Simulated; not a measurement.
Input:

Input:
```yaml
crystal:
  lattice:
    - [-3.9138115988, 3.9138115988, 3.9138115988]
    - [3.9138115988, -3.9138115988, 3.9138115988]
    - [3.9138115988, 3.9138115988, -3.9138115988]
  atoms:
    - { symbol: V, position: [0.0, 0.0, 0.0] }
    - { symbol: Tl, position: [0.5, 0.5, 0.0] }
    - { symbol: Tl, position: [0.0, 0.5, 0.5] }
    - { symbol: Tl, position: [0.5, 0.0, 0.5] }
    - { symbol: Se, position: [0.6633479003, 0.6633479003, 0.6633479003] }
    - { symbol: Se, position: [0.3366520997, 0.0, 0.0] }
    - { symbol: Se, position: [0.0, 0.0, 0.3366520997] }
    - { symbol: Se, position: [0.0, 0.3366520997, 0.0] }
kpoints:
  mp_grid: { grid: [5, 5, 5] }
hamiltonian:
  xc: r2scan
  pseudopotentials: { kind: paw }
scf:
  occupations: { method: gaussian, width: 0.01 }
relax:
  f_tol: 0.01
  max_steps: 60
  cell: { stress_tol: 0.008 }
output: { eigenvalues: true }
```

Output (shortened):

```
Pseudopotential: V, paw, valence charge 13
Pseudopotential: Tl, paw, valence charge 13
Pseudopotential: Se, paw, valence charge 16
Functional definition: r2SCAN
Crystal: 8 atoms, lattice volume = 239.806 Å³
Basis set: ecut = 500 eV, 6051 PW (Γ), exchange–correlation on 200×200×200 points (64 copies of the dense FFT grid, shifted against one another)
Bands: 70, of which v1, the nominal top of the filled ones, is band 58 counted from 1 (57 counted from 0)
Symmetry: 24 space group operations
Space group: I-43m (ITA 217), of the structure as read, at distance tolerance 6.2e-5 Å
k-points: 10 of 125 (time reversal used)
SCF iter   1: F=—  HF=-59210.675744 eV  |F-HF|=—  |Δ(HF+E_count)|=         —  Δρ=1.96e-2  dr2=1.46e0  dr2_τ=4.77e-2  ethr=1.77e-3  ⟨swp⟩=6.0  Hψ=2428  notcnv=0
preconditioner: auto → Resta (q_TF=auto, 2.417 Å⁻¹)
SCF iter   2: F=—  HF=-59211.175542 eV  |F-HF|=—  |Δ(HF+E_count)|=   5.00e-1  Δρ=4.71e-2  dr2=8.90e0  dr2_τ=2.56e-1  ethr=1.25e-3  ⟨swp⟩=3.0  Hψ=1506  notcnv=0  defer=58  recentre
SCF iter   3: F=—  HF=-59210.612433 eV  |F-HF|=—  |Δ(HF+E_count)|=   5.63e-1  Δρ=6.89e-3  dr2=1.60e-1  dr2_τ=1.97e-3  ethr=1.25e-3  ⟨swp⟩=3.0  Hψ=1130  notcnv=0  defer=58
SCF iter   4: F=—  HF=-59210.600856 eV  |F-HF|=—  |Δ(HF+E_count)|=   1.16e-2  Δρ=3.86e-3  dr2=5.97e-2  dr2_τ=1.35e-3  ethr=1.38e-4  ⟨swp⟩=3.2  Hψ=1171  notcnv=0  defer=53
SCF iter   5: F=—  HF=-59210.596966 eV  |F-HF|=—  |Δ(HF+E_count)|=   3.89e-3  Δρ=7.66e-4  dr2=2.01e-3  dr2_τ=1.97e-5  ethr=5.14e-5  ⟨swp⟩=2.0  Hψ=713  notcnv=0  defer=53
SCF iter   6: F=—  HF=-59210.596989 eV  |F-HF|=—  |Δ(HF+E_count)|=   2.21e-5  Δρ=2.33e-4  dr2=1.87e-4  dr2_τ=5.61e-6  ethr=1.73e-6  ⟨swp⟩=2.0  Hψ=793  notcnv=0  defer=53
SCF iter   7: F=—  HF=-59210.597008 eV  |F-HF|=—  |Δ(HF+E_count)|=   1.97e-5  Δρ=1.67e-4  dr2=1.06e-4  dr2_τ=1.46e-6  ethr=1.62e-7  ⟨swp⟩=1.0  Hψ=647  notcnv=0  defer=53
SCF iter   8: F=—  HF=-59210.596984 eV  |F-HF|=—  |Δ(HF+E_count)|=   2.44e-5  Δρ=3.03e-5  dr2=3.37e-6  dr2_τ=2.74e-8  ethr=9.15e-8  ⟨swp⟩=1.2  Hψ=651  notcnv=0  defer=53
SCF iter  10: F=-59210.596933 eV  HF=-59210.596933 eV  |F-HF|=1.50e-8  |Δ(HF+E_count)|=  1.02e-10  Δρ=2.04e-6  dr2=1.78e-8  dr2_τ=3.17e-10  ethr=4.92e-11  ⟨swp⟩=2.0  Hψ=1967  notcnv=0
SCF 1 converged in 10 iterations: F = -59210.596933 eV  dr2 = 1.78e-8
relax step   1: F+E_penalty+E_count = -59210.59693335 eV  Δ(F+E_penalty+E_count) = +0.000e0 eV  max|allowed force component| = 3.811e-4 eV/Å  Δτ_max = 0.0000 Å  P = -0.027 GPa  Ω = 239.806 Å³  (10 SCF iters, dr2 threshold 1.00e-7 eV, accepted)
Crystal: 8 atoms, lattice volume = 239.597 Å³
iter 1 solved again at ethr=5.18e-8 eV; its pass at ethr=3.10e-3 eV (dr2=6.01e-5 eV) is discarded
SCF iter   1: F=—  HF=-59210.596955 eV  |F-HF|=—  |Δ(HF+E_count)|=         —  Δρ=1.10e-4  dr2=5.86e-5  dr2_τ=3.40e-5  ethr=5.18e-8  ⟨swp⟩=2.0  Hψ=2556  notcnv=0
preconditioner: auto → Resta (q_TF=auto, 2.418 Å⁻¹)
SCF iter   2: F=—  HF=-59210.597041 eV  |F-HF|=—  |Δ(HF+E_count)|=   8.57e-5  Δρ=2.50e-4  dr2=2.47e-4  dr2_τ=7.32e-6  ethr=5.05e-8  ⟨swp⟩=2.0  Hψ=1040  notcnv=0  recentre
SCF iter   3: F=—  HF=-59210.597024 eV  |F-HF|=—  |Δ(HF+E_count)|=   1.66e-5  Δρ=3.02e-5  dr2=2.53e-6  dr2_τ=2.17e-8  ethr=5.05e-8  ⟨swp⟩=2.1  Hψ=1051  notcnv=0
SCF iter   4: F=—  HF=-59210.596966 eV  |F-HF|=—  |Δ(HF+E_count)|=   5.78e-5  Δρ=9.64e-6  dr2=3.43e-7  dr2_τ=2.28e-8  ethr=2.18e-9  ⟨swp⟩=2.8  Hψ=1224  notcnv=0
SCF iter   5: F=—  HF=-59210.596966 eV  |F-HF|=—  |Δ(HF+E_count)|=   1.05e-8  Δρ=3.73e-6  dr2=5.05e-8  dr2_τ=4.98e-10  ethr=2.96e-10  ⟨swp⟩=2.0  Hψ=812  notcnv=0
SCF iter   6: F=—  HF=-59210.596966 eV  |F-HF|=—  |Δ(HF+E_count)|=   1.02e-8  Δρ=7.67e-7  dr2=2.80e-9  dr2_τ=1.04e-10  ethr=4.35e-11  ⟨swp⟩=2.1  Hψ=1037  notcnv=0
SCF iter   7: F=-59210.596966 eV  HF=-59210.596966 eV  |F-HF|=1.46e-11  |Δ(HF+E_count)|=   1.25e-9  Δρ=2.74e-7  dr2=2.96e-10  dr2_τ=1.14e-11  ethr=1.63e-12  ⟨swp⟩=4.0  Hψ=1949  notcnv=0
SCF 2 converged in 7 iterations: F = -59210.596966 eV  dr2 = 2.96e-10
relax step   2: F+E_penalty+E_count = -59210.59696632 eV  Δ(F+E_penalty+E_count) = -3.296e-5 eV  max|allowed force component| = 7.430e-5 eV/Å  Δτ_max = 0.0005 Å  P = -0.005 GPa  Ω = 239.597 Å³  energy of the carried Pulay correction = +1.239e-5 eV  (7 SCF …
Crystal: 8 atoms, lattice volume = 239.597 Å³
iter 1 solved again at ethr=2.30e-7 eV; its pass at ethr=3.10e-3 eV (dr2=2.67e-4 eV) is discarded
SCF iter   1: F=—  HF=-59210.597008 eV  |F-HF|=—  |Δ(HF+E_count)|=         —  Δρ=6.36e-7  dr2=4.42e-10  dr2_τ=6.61e-10  ethr=2.30e-7  ⟨swp⟩=3.0  Hψ=4320  notcnv=0
preconditioner: auto → Resta (q_TF=auto, 2.418 Å⁻¹)
SCF iter   2: F=—  HF=-59210.596955 eV  |F-HF|=—  |Δ(HF+E_count)|=   5.34e-5  Δρ=3.72e-7  dr2=1.88e-10  dr2_τ=4.70e-11  ethr=1.00e-12  ⟨swp⟩=3.1  Hψ=1643  notcnv=0
SCF iter   3: F=—  HF=-59210.596955 eV  |F-HF|=—  |Δ(HF+E_count)|=  1.75e-10  Δρ=1.41e-7  dr2=4.46e-11  dr2_τ=5.58e-12  ethr=1.00e-12  ⟨swp⟩=1.0  Hψ=700  notcnv=0
SCF iter   4: F=—  HF=-59210.596955 eV  |F-HF|=—  |Δ(HF+E_count)|=  4.37e-11  Δρ=4.10e-8  dr2=7.34e-12  dr2_τ=3.57e-13  ethr=1.00e-12  ⟨swp⟩=1.0  Hψ=700  notcnv=0
SCF iter   5: F=—  HF=-59210.596955 eV  |F-HF|=—  |Δ(HF+E_count)|=  1.46e-11  Δρ=1.50e-7  dr2=9.11e-11  dr2_τ=2.21e-12  ethr=1.00e-12  ⟨swp⟩=5.0  Hψ=2612  notcnv=0  recentre
SCF iter   6: F=—  HF=-59210.596955 eV  |F-HF|=—  |Δ(HF+E_count)|=  7.28e-12  Δρ=2.95e-8  dr2=3.48e-12  dr2_τ=7.87e-14  ethr=1.00e-12  ⟨swp⟩=1.0  Hψ=700  notcnv=0
SCF iter   7: F=-59210.596955 eV  HF=-59210.596955 eV  |F-HF|=7.28e-12  |Δ(HF+E_count)|=  1.46e-11  Δρ=1.38e-8  dr2=8.68e-13  dr2_τ=1.10e-14  ethr=1.00e-12  ⟨swp⟩=4.0  Hψ=2251  notcnv=0
SCF 3 converged in 7 iterations: F = -59210.596955 eV  dr2 = 8.68e-13
relax step   3: F+E_penalty+E_count = -59210.59695479 eV  Δ(F+E_penalty+E_count) = +1.152e-5 eV  max|allowed force component| = 7.541e-5 eV/Å  Δτ_max = 0.0000 Å  P = -0.005 GPa  Ω = 239.597 Å³  stress off target by 5.42e-3 GPa  SCF on the basis re-selected at …
basis re-selected at this cell: Δ(F+E_penalty+E_count) = +1.152e-5 eV, ΔP =  0.000 GPa vs the last step
the relaxation is at rest under the 24 symmetry operations that the run kept from its start: a minimum is not shown …
SCF converged after 7 iterations
Stability not checked: this state was not tested for a lower state beside it, because too few of the mixer's solves of this state at the end of the SCF gave a …
Free energy (F): -59210.596955 eV
Harris-Foulkes:  -59210.596955 eV  (|F-HF|=7.28e-12)
Internal energy: -59210.596955 eV  (E = F + TS)
E sigma→0 (E₀):  -59210.596955 eV
Fermi energy:    6.833343 eV
--- Per-component energies (eV) ---
  E_band       = -2030.273563
  E_kinetic    = 1807.783209
  E_local      = -15567.311522  (includes V_loc(G=0)·N_el)
  E_nonlocal   = -1474.632288
  E_hartree    = 7208.355498
  E_xc         = -1176.151152
  E_vxc        = -1077.345916  (∫ρ·V_xc dr)
  E_paw        = -39390.084623  (= ΣΔE_a)
  E_vpaw       = -205.133475  (= ΣTr[D̂ρ^β])
  E_aug_tail   = -0.000597  (compensation charges beyond the density's cutoff)
  E_vtau       = 69.655998  (kinetic-family band-sum trace: ∫τ·v_τ [+ j·A + Jᵃ·Aᵃ] dr)
  E_ewald      = -10614.349901
  E_core_change = -4.205579  (= ΣΔE_core)
  E_smearing   =  0.000000  (= −TS)
  E_closure    = 0.000000  (closes the sum)
  Σ components = -59210.596955   (vs F -59210.596955, Δ=0.00e0)
  [band-id]    e_kinetic+e_local+e_nonlocal+2·e_hartree+e_vxc+e_vpaw+e_augmentation_tail+e_vtau = -2030.273595   (vs E_band -2030.273563, Δ=-3.21e-5)
--- Forces (eV/Å), atoms counted from 1 ---
  atom   1  V      0.00000000     0.00000000     0.00000000
  atom   2  Tl     0.00000000     0.00000000     0.00000000
  atom   3  Tl     0.00000000     0.00000000     0.00000000
  atom   4  Tl     0.00000000     0.00000000     0.00000000
  atom   5  Se     0.00007541     0.00007541     0.00007541
  atom   6  Se     0.00007541    -0.00007541    -0.00007541
  atom   7  Se    -0.00007541    -0.00007541     0.00007541
  atom   8  Se    -0.00007541     0.00007541    -0.00007541
  max |Σ_I F_I| component: 7.84e-17 eV/Å
--- Stress (GPa, compression-positive) ---
       -0.005416       0.000000       0.000000
        0.000000      -0.005416       0.000000
        0.000000       0.000000      -0.005416
  P = ⅓ Tr σ = -0.0054 GPa (-0.054 kbar)
--- Band table (eV; the first three rows and the last of 10) ---
  k-point 0: bands = ["-60.4887", "-41.0699", "-41.0699", "-41.0699", "-41.0648", "-41.0644", "-41.0644", "-41.0644", "-41.0644", "-41.0644", "-41.0643", "-41.0643", "-41.0643", "-41.0571", "-41.0571", "-41.0571", "-41.0571", "-41.0571", "-41.0565", …
  k-point 1: bands = ["-60.4887", "-41.0699", "-41.0699", "-41.0699", "-41.0648", "-41.0644", "-41.0644", "-41.0644", "-41.0644", "-41.0644", "-41.0643", "-41.0643", "-41.0643", "-41.0571", "-41.0571", "-41.0571", "-41.0571", "-41.0571", "-41.0565", …
  k-point 2: bands = ["-60.4887", "-41.0699", "-41.0699", "-41.0699", "-41.0648", "-41.0644", "-41.0644", "-41.0644", "-41.0644", "-41.0644", "-41.0643", "-41.0643", "-41.0643", "-41.0571", "-41.0571", "-41.0571", "-41.0571", "-41.0571", "-41.0565", …
  k-point 9: bands = ["-60.4887", "-41.0698", "-41.0698", "-41.0698", "-41.0648", "-41.0644", "-41.0644", "-41.0644", "-41.0644", "-41.0643", "-41.0643", "-41.0643", "-41.0643", "-41.0571", "-41.0571", "-41.0571", "-41.0571", "-41.0571", "-41.0565", …
--- Relaxed structure (2 steps of the walk, 2 accepted, 1 SCFs on fresh bases) ---
  F+E_penalty+E_count = -59210.59695479 eV   max|allowed force component| = 7.541e-5 eV/Å   (the final SCF, on the basis selected at the relaxed cell)
  cell:  # Å, volume = 239.5970 Å³
    - [-3.9126751980450267, 3.9126751980450267, 3.9126751980450267]
    - [3.9126751980450267, -3.9126751980450267, 3.9126751980450267]
    - [3.9126751980450267, 3.9126751980450267, -3.9126751980450267]
  atoms:
    - { symbol: V, position: [0.0, 0.0, 0.0] }
    - { symbol: Tl, position: [0.5, 0.5, 0.0] }
    - { symbol: Tl, position: [0.0, 0.5, 0.5] }
    - { symbol: Tl, position: [0.5, 0.0, 0.5] }
    - { symbol: Se, position: [0.663267234329193, 0.663267234329193, 0.663267234329193] }
    - { symbol: Se, position: [0.33673276567080695, 0.0, 0.0] }
    - { symbol: Se, position: [0.0, 0.0, 0.33673276567080695] }
    - { symbol: Se, position: [0.0, 0.33673276567080695, 0.0] }
```

Cost: around 90 core-seconds (rough) on shared cores.

The first step of the workflow began from a Materials Project structure, measured or hypothetical; the Crystallography Open Database copy checked does not list it. Whether it is the stable phase at ambient conditions was not checked. Symmetry was held in the r²SCAN relaxation; whether a distortion lowers the energy is not shown. The run is not spin-polarised. Scalar-relativistic: spin–orbit coupling is off unless named, which matters more the heavier the elements.

Potentials: the later of the program's two PAW sets.

The program is a plane-wave DFT code.
